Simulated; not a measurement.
## V: computed property card

V:
```
V
1.0
    0.00000     2.73419     2.73419
    2.73419     0.00000     2.73419
    2.73419     2.73419     0.00000
V
2
Direct
  0.00000   0.00000   0.00000
  0.25000   0.25000   0.25000
```
Starting moments (μB, in the order of the atoms V V): 1.9 1.9.

Space group Fd-3m (No. 227), diamond; conventional cell a = b = c = 5.468 Å, α = β = γ = 90.00°.

Method: the unnamed program at the PBE level (PAW). Geometry: relaxed at this level of theory. Other levels are named where they apply.

### Cell and energy

- Volume per atom: 20.44 Å³
- Density: 4.14 g/cm³

### Electronic structure

- Electronic character = metallic (no gap)
- Density of states at the Fermi level = 1.4 states/eV per atom (mean over ±0.08 eV)

### Magnetism

- Magnetic order: ferromagnetic
- Net moment: 1.90 μB per atom

### Mechanics

- Bulk modulus (Birch–Murnaghan fit): 59.4 GPa
- Pressure derivative B′: 3.1

The start of the workflow was typed in or built on a structure type; neither database checked (COD, Materials Project) lists it. It is not the phase usual at ambient conditions (space group No. 229). Symmetry was held in the PBE relaxation; its stability against distortions is not shown here. The final state is ferromagnetic, chosen from 4 collinear starts compared on coarse meshes (ties went to the first, and starts can fall back to one state), not a proven ground state.

Potentials: the later of the program's two PAW sets.
